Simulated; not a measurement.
NbN:
```xyz
2
Lattice="2.9613 0.0000 0.0000 -1.4806 2.5645 0.0000 0.0000 0.0000 2.8824" Properties=species:S:1:pos:R:3 pbc="T T T"
Nb     1.4806     0.8548     1.4412
N      0.0000     1.7097     0.0000
```

Relaxed with PBE.

**Question.** Which orbitals make up the states near the Fermi level in PBE in a plane-wave PAW code?

**Answer.** Within 0.5 eV of the Fermi level: Nb 4d 82 %, N 2p 11 %. Projections are on Löwdin-orthogonalised atomic valence shells; empty p or d shells of many metals are not among them.

**Question.** Tabulate the density of states.

**Answer.** States/eV per cell of 2 atoms, in 0.25 eV bins, energy from the Fermi level.

```tsv
E (eV)	total	Nb 4d	N 2p	N 2s
-7.85	0.00	0.00	0.00	0.00
-7.60	0.06	0.02	0.03	0.00
-7.35	0.19	0.07	0.10	0.00
-7.10	0.81	0.30	0.43	0.01
-6.85	1.57	0.58	0.84	0.02
-6.60	2.12	0.76	1.16	0.02
-6.35	1.47	0.51	0.81	0.01
-6.10	1.06	0.37	0.59	0.01
-5.85	0.99	0.34	0.58	0.01
-5.60	0.89	0.29	0.53	0.01
-5.35	1.00	0.31	0.62	0.01
-5.10	1.14	0.35	0.72	0.01
-4.85	1.95	0.59	1.25	0.01
-4.60	1.82	0.60	1.15	0.01
-4.35	1.74	0.50	1.16	0.01
-4.10	2.10	0.57	1.44	0.01
-3.85	2.43	0.66	1.68	0.01
-3.60	1.69	0.46	1.17	0.01
-3.35	0.75	0.19	0.53	0.00
-3.10	0.21	0.08	0.12	0.00
-2.85	0.13	0.08	0.04	0.00
-2.60	0.40	0.27	0.11	0.00
-2.35	0.47	0.34	0.11	0.00
-2.10	0.51	0.39	0.09	0.01
-1.85	0.55	0.44	0.08	0.01
-1.60	0.63	0.51	0.08	0.01
-1.35	1.22	1.04	0.10	0.01
-1.10	1.30	1.09	0.11	0.01
-0.85	0.96	0.79	0.10	0.01
-0.60	0.88	0.72	0.09	0.01
-0.35	0.72	0.59	0.08	0.00
-0.10	0.27	0.19	0.05	0.00
0.15	0.14	0.12	0.01	0.00
0.40	0.15	0.15	0.00	0.00
0.65	0.20	0.19	0.00	0.00
0.90	0.29	0.27	0.01	0.00
1.15	0.74	0.64	0.07	0.02
1.40	0.94	0.77	0.12	0.02
1.65	1.01	0.82	0.14	0.02
1.90	1.14	0.89	0.18	0.03
2.15	1.39	1.05	0.24	0.04
2.40	1.76	1.36	0.27	0.07
2.65	1.92	1.48	0.28	0.09
2.90	1.67	1.25	0.24	0.12
3.15	1.66	1.23	0.24	0.13
3.40	1.72	1.26	0.24	0.16
3.65	2.22	1.61	0.29	0.25
3.90	2.84	2.09	0.42	0.23
4.15	2.25	1.67	0.38	0.11
4.40	1.65	1.18	0.34	0.06
4.65	1.53	1.06	0.36	0.04
```

Space group P-6m2. The first step of the workflow began from a Materials Project structure, measured or hypothetical; the Crystallography Open Database files this formula in space group No. 187, but the cells were not matched. It is not the phase usual at ambient conditions (space group No. 225). The PBE relaxation kept the symmetry of its start; its stability against distortions is not shown here. The run is not spin-polarised. Spin–orbit coupling is left out wherever it is not named.

Potentials: the later of the program's two PAW sets.
